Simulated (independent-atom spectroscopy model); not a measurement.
## SnSe₂O₆: calculated X-ray and electron spectroscopy data

Density 4.597 g/cm³ (from a DFT-relaxed cell); formula mass 373 g/mol; mass fractions Sn 31.9 %, Se 42.4 %, O 25.8 %.

**X-ray optical constants.** Calculated from Henke scattering factors for independent atoms, n = 1 − δ + iβ; rough below about 100 eV and near edges. The attenuation length counts photoabsorption alone, and no critical angle is given where β exceeds 0.3 δ.

```csv
hν (eV),δ,β,attenuation length (μm),critical angle (°)
183.3,1.173e-02,6.258e-03,0.0860,–
676.8,1.295e-03,6.546e-04,0.223,–
1253.6,4.482e-04,1.012e-04,0.778,1.72
1860,2.274e-04,6.016e-05,0.882,1.22
6403.8,2.061e-05,1.485e-06,10.4,0.368
8047.8,1.303e-05,6.394e-07,19.2,0.293
9570,9.172e-06,3.347e-07,30.8,0.245
19900,2.141e-06,6.262e-08,79.2,0.119
26400,1.211e-06,2.159e-08,173,0.0892
```

The total electron density is 1.23 per Å³.

**Electron mean free paths.** Calculated: TPP-2M for λ, Dirac partial waves of free atoms for elastic scattering, and the effective attenuation length L = λ(1 − 0.738 ω), ω being the single-scattering albedo. The TPP-2M gap parameter is set to 0, which shortens the paths if the solid is an insulator. Both formulas are extrapolated above 2 keV.

TPP-2M valence count per formula unit: 52; free-electron plasmon energy 23.1 eV.

```csv
energy (eV),inelastic λ (nm),elastic (nm),transport (nm),albedo,attenuation length (nm)
100,0.512,0.426,0.857,0.374,0.371
171,0.627,0.541,1.32,0.321,0.478
300,0.857,0.702,2.09,0.290,0.673
700,1.53,1.12,5.13,0.229,1.27
1200,2.29,1.55,10.2,0.184,1.98
3000,4.76,2.80,36.4,0.116,4.35
4340,6.45,3.60,63.3,0.092,6.01
8000,10.8,5.53,163,0.062,10.3
```

**Photoelectron survey.** Peak areas are calculated for a homogeneous solid (computed cross sections, dipole angular factors, TPP-2M paths, tabulated binding energies of the elements, no chemical shifts). The TPP-2M gap parameter is set to 0, which shortens the paths if the solid is an insulator. At this photon energy non-dipole terms are ignored and TPP-2M is extrapolated. Listed are full shells bound by more than 14 eV, with kinetic energy above 150 eV and area above 1 % of the strongest (a doublet is listed only if both partners pass the cuts on binding and kinetic energy, and then whole if its stronger partner passes 1 %); Auger lines and the 2s levels of N, O and F are left out, and shallow levels are bands in real solids.

Conditions: photon energy 2984.3 eV, 54.7° between source and analyser.

Peaks as binding energy (eV) (assignment, relative intensity): 23.9 (Sn 4d5/2, 3.8), 24.9 (Sn 4d3/2, 2.7), 54.6 (Se 3d5/2, 4.1), 55.5 (Se 3d3/2, 2.8), 83.6 (Sn 4p, 11.5), 137.1 (Sn 4s, 3.9), 160.7 (Se 3p3/2, 18.9), 166.5 (Se 3p1/2, 10.0), 229.6 (Se 3s, 13.1), 484.9 (Sn 3d5/2, 27.2), 493.2 (Sn 3d3/2, 19.1), 532.0 (O 1s, 37.6), 714.6 (Sn 3p3/2, 34.9), 756.5 (Sn 3p1/2, 18.1), 884.7 (Sn 3s, 14.4), 1433.9 (Se 2p3/2, 100.0), 1474.3 (Se 2p1/2, 52.0), 1652.0 (Se 2s, 42.6).

**X-ray fluorescence.** Calculated with the Sherman equation for a thick sample under monochromatic light: primary fluorescence only, ideal detector. Only a fixed set of main lines is modelled (Kα, Kβ; from Sc Lℓ, Lη, Lα, Lβ1-4,6,15, Lγ1-3; from Gd Mα and Mβ, which are rough), and Siegbahn partners within 80 eV are merged at their weighted mean. Lines under 1 keV or 0.3 % are left out.

Conditions: 40 keV photons, incidence 45°, take-off 45° from the surface.

```
energy (keV)  assignment  relative intensity  depth (μm)
       3.443    Sn Lα1,2                0.41         3.0
      11.208    Se Kα1,2                23.9          27
      12.494    Se Kβ1,3                 4.6          35
      25.044      Sn Kα2                52.7          63
      25.271      Sn Kα1               100.0          64
      28.471    Sn Kβ1,3                33.8          77
      29.111      Sn Kβ2                 6.6          80
```

The depth is the 1/e sampling depth of each line in this geometry.
